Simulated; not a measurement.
## Structures of Mg$_{2}$Zn: which is lowest?

Plane-wave DFT with scalar-relativistic PAW potentials, cutoff 420 eV, Γ-centred meshes chosen by cell and gap, Gaussian smearing with energies taken to zero width. Every cell was relaxed (cell and atoms) in a run of its own, within the symmetry of its start. Functional: PBEsol.

Relaxed structures (starts from databases or built by putting these elements on another compound's sites):
A. C2/c, 6 atoms in the computed cell, a = 8.774 Å, b = 5.277 Å, c = 5.801 Å, β = 122.2°; sites (symmetry × multiplicity) Mg 1 × 8, Zn 2 × 4; start: database
B. R32, 6 atoms in the computed cell, a = 5.255 Å, c = 14.397 Å; sites (symmetry × multiplicity) Mg .2 × 9 + 32 × 3, Zn 3. × 6; start: database
C. P-3m1, 3 atoms in the computed cell, a = 3.113 Å, c = 7.021 Å; sites (symmetry × multiplicity) Zn -3m. × 1, Mg 3m. × 2; start: built

Question: Rank them by energy. Could pressure change the order?

Answer:
| structure | group | E − E(lowest) (meV/atom) | V (Å³/atom) | gap on mesh (eV) |
| --- | --- | --- | --- | --- |
| A | C2/c | 0.0 | 18.95 | 0.00 |
| B | R32 | 29.4 | 19.13 | 0.00 |
| C | P-3m1 | 44 | 19.63 | 0.00 |

A is lowest, 29 meV/atom under B. The lowest is also the densest of these, so pressure wouldn't bring one of the others in at first order. Other structures may lie lower than all of these, and vibrations aren't counted.

Run times: 3 timed runs behind this (PBEsol cell relaxation; inputs of 3 to 6 atoms) took 36 s to 2.2 min of wall time each, on one thread of Intel Xeon Platinum 8559C (Emerald Rapids), where recorded. Launch command of the longest: `dft run input.yaml --threads 1 --pin off --max-ram 2560MiB --backend cpu --events-out ev --progress --plain --runs-dir out`. Some hosts were shared, and the program was a development build.
